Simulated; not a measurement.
ZnS with indium replacing Zn: gradients before and after relaxing the atoms

Start: a supercell of ZnS (wurtzite type, P6_3mc) built from a COD entry, with all atoms left at the host's positions.

Space group P3m1 (No. 156); a = 7.6220, c = 12.4680 Å, γ = 120.00°.

```
site  Wyckoff  site symmetry       x       y       z
  In       1a            3m.  0.0000  0.0000  0.0000
 Zn2       1a            3m.  0.0000  0.0000  0.5000
 Zn3       3d            .m.  0.0000  0.5000  0.0000
 Zn4       3d            .m.  0.0000  0.5000  0.5000
 Zn9       3d            .m.  0.1667  0.8333  0.2500
Zn10       3d            .m.  0.1667  0.8333  0.7500
Zn15       1c            3m.  0.6667  0.3333  0.2500
Zn16       1c            3m.  0.6667  0.3333  0.7500
 S17       1a            3m.  0.0000  0.0000  0.1925
 S18       1a            3m.  0.0000  0.0000  0.6925
 S19       3d            .m.  0.0000  0.5000  0.1925
 S20       3d            .m.  0.0000  0.5000  0.6925
 S25       3d            .m.  0.1667  0.8333  0.4425
 S26       3d            .m.  0.1667  0.8333  0.9425
 S31       1c            3m.  0.6667  0.3333  0.4425
 S32       1c            3m.  0.6667  0.3333  0.9425
```

One atom of each set is listed.

All values are calculated (DFT, PBE, plane waves and PAW, scalar-relativistic, 420 eV cutoff, Γ-centred 3×3×2 k-points, Fermi–Dirac smearing 0.01 eV, cell charge +1), not measured.

The largest force at the start is 2.0 eV/Å. Relaxing the ions at fixed cell moves them by 0.141 Å at most (atom 30, S) and 0.069 Å rms.

```json
{"site": "In", "moved (Å)": "0.039", "first shell before": "4 S at 2.31–2.40 Å", "first shell after": "4 S at 2.46 Å", "V_zz before (10²¹ V/m²)": "4.15", "η before": "0.00"}
{"site": "Zn3", "moved (Å)": "0.087", "first shell before": "4 S at 2.31–2.40 Å", "first shell after": "4 S at 2.30–2.34 Å", "V_zz before (10²¹ V/m²)": "-1.08", "η before": "0.67"}
{"site": "Zn4", "moved (Å)": "0.024", "first shell before": "4 S at 2.31–2.40 Å", "first shell after": "4 S at 2.32–2.33 Å", "V_zz before (10²¹ V/m²)": "2.20", "η before": "0.05"}
{"site": "Zn9", "moved (Å)": "0.098", "first shell before": "4 S at 2.31–2.40 Å", "first shell after": "4 S at 2.31–2.36 Å", "V_zz before (10²¹ V/m²)": "-1.18", "η before": "0.98"}
{"site": "Zn10", "moved (Å)": "0.066", "first shell before": "4 S at 2.31–2.40 Å", "first shell after": "4 S at 2.31–2.38 Å", "V_zz before (10²¹ V/m²)": "3.41", "η before": "0.05"}
{"site": "Zn15", "moved (Å)": "0.067", "first shell before": "4 S at 2.31–2.40 Å", "first shell after": "4 S at 2.31–2.34 Å", "V_zz before (10²¹ V/m²)": "1.29", "η before": "0.00"}
{"site": "S17", "moved (Å)": "0.096", "first shell before": "3 Zn at 2.31 Å, 1 In at 2.40 Å", "first shell after": "3 Zn at 2.36 Å, 1 In at 2.46 Å", "V_zz before (10²¹ V/m²)": "3.38", "η before": "0.00"}
{"site": "S19", "moved (Å)": "0.021", "first shell before": "4 Zn at 2.31–2.40 Å", "first shell after": "4 Zn at 2.30–2.34 Å", "V_zz before (10²¹ V/m²)": "-0.47", "η before": "0.90"}
{"site": "S26", "moved (Å)": "0.141", "first shell before": "3 Zn at 2.31–2.40 Å, 1 In at 2.31 Å", "first shell after": "3 Zn at 2.34–2.38 Å, 1 In at 2.46 Å", "V_zz before (10²¹ V/m²)": "3.99", "η before": "0.52"}
{"site": "S31", "moved (Å)": "0.026", "first shell before": "4 Zn at 2.31–2.40 Å", "first shell after": "4 Zn at 2.31–2.32 Å", "V_zz before (10²¹ V/m²)": "-0.025", "η before": "0.00"}
{"site": "S32", "moved (Å)": "0.040", "first shell before": "4 Zn at 2.31–2.40 Å", "first shell after": "4 Zn at 2.32–2.35 Å", "V_zz before (10²¹ V/m²)": "-2.01", "η before": "0.00"}
```

(1) What are V_zz and η after the relaxation?

Answers

(1) 

```tsv
site	V_zz after	η after	change of V_zz
In	-0.62	0.00	-4.77
Zn3	2.10	0.70	–
Zn4	0.36	0.80	-1.84
Zn9	1.90	0.58	–
Zn10	2.77	0.21	-0.64
Zn15	-1.04	0.00	-2.33
S17	5.11	0.00	+1.73
S19	1.06	0.17	–
S26	4.12	0.11	+0.13
S31	0.44	0.00	+0.47
S32	-0.30	0.00	+1.71
```

The largest change of V_zz along a kept axis is on In, from 4.15 to -0.62. In per cent, |V_zz| changes by -84 to -19 on Zn, -85 to +51 on S (all sites that start above 0.5, bar those whose gradient vanishes or changes sign or whose main axis turns by over 40°). Where |V_zz| stays above 0.1 and the axes keep their order, η moves most on Zn4, from 0.05 to 0.80. V_zz changes sign on In (same axis), Zn15 (same axis), S31 (same axis). On Zn9, Zn3, S19 the largest principal value lies along another axis in the second run, so the two V_zz can't be compared directly. The table leaves out 5 of the 16 sites, with |V_zz| up to 2.44; their tensors move by 1.70 at most along any direction. The statements above cover all sites. The host's own positions weren't relaxed first, so part of the change far from the defect can be the host's relaxation.

The defect repeats with the cell of 32 atoms, so it feels its images: sites between two images don't show the values beside a lone defect, and zeros or small values of η there can come from the images' arrangement. S and Zn carry a gradient in the pure host already, so the values there aren't the defect's effect alone. A uniform background compensates the cell's charge. Without spin–orbit coupling (the program notes it for In) the gradients can shift by some per cent, and by up to a factor of two, as the program warns.
Before: The neighbours have not yet relaxed around the defect (largest force 2.0 eV/Å), so a real crystal will differ.
After: The relaxation keeps the site symmetry 3m of the start, so the impurity can move only along its axis; a start off the site could end lower.

Of two timed runs behind this (inputs of 32 atoms), the shorter needed 4 min of wall time and the longer 14 min, on one thread of Arm Neoverse N1. Launch command: `dft run input.yaml --threads 1 --pin off --max-ram 3072MiB --backend cpu --events-out ev --progress --plain --runs-dir out`. The machines were shared with other jobs. The program was a development build.
